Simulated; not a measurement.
## How far is this BC from the hull?

All numbers below come from an electronic-structure code, DFT PBE+D3(BJ), scalar-relativistic, plane waves, PAW. All cells share a 420 eV cutoff and Γ-centred k meshes spaced at most about 0.3 Å⁻¹ (about 0.25 or finer for metals, 2π included). No spin polarisation.

The zero of energy is the elements' standard structures at the same level; no fitted shifts are applied.

All energies are static (0 K, no zero-point motion).

The competitors are the elements and 3 reference phases of this chemical system (from databases or known types: B13C2, B4C, B6C), relaxed at the same level; other known phases may be missing.

The candidate was reached from: a relaxed cell, shaken at random and relaxed again.

```cif
data_structure
_symmetry_space_group_name_H-M 'P 1'
_symmetry_Int_Tables_number 1
_cell_length_a 2.7429
_cell_length_b 2.7429
_cell_length_c 4.8944
_cell_angle_alpha 106.558
_cell_angle_beta 106.558
_cell_angle_gamma 60.360
_cell_volume 30.22
loop_
_atom_site_label
_atom_site_type_symbol
_atom_site_fract_x
_atom_site_fract_y
_atom_site_fract_z
_atom_site_occupancy
B1 B 0.68771 0.68771 0.81359 1
B2 B 0.31229 0.31229 0.18641 1
C1 C 0.36128 0.36128 0.82562 1
C2 C 0.63872 0.63872 0.17438 1
```

Problem. Where does it stand against these competitors?

Solution. Not stable. Its formation energy is 0.307 eV/atom. The lowest competing mixture at this composition is this:

```tsv
phase	space group	source	share of atoms	ΔE_f (eV/atom)
C	-	element	0.3750	-0.0004
B4C	Cm (No. 8)	Materials Project	0.6250	-0.102
```

The lowest database cell of C (-0.0004) lies slightly below the reference, hence the non-zero entry.

The mixture lies at -0.064 eV/atom, and the candidate lies 0.37 eV/atom above it. The candidate matches no cell in the subsets of the Crystallography Open Database and the Materials Project at hand. A phase this far over the hull is unlikely to be made.
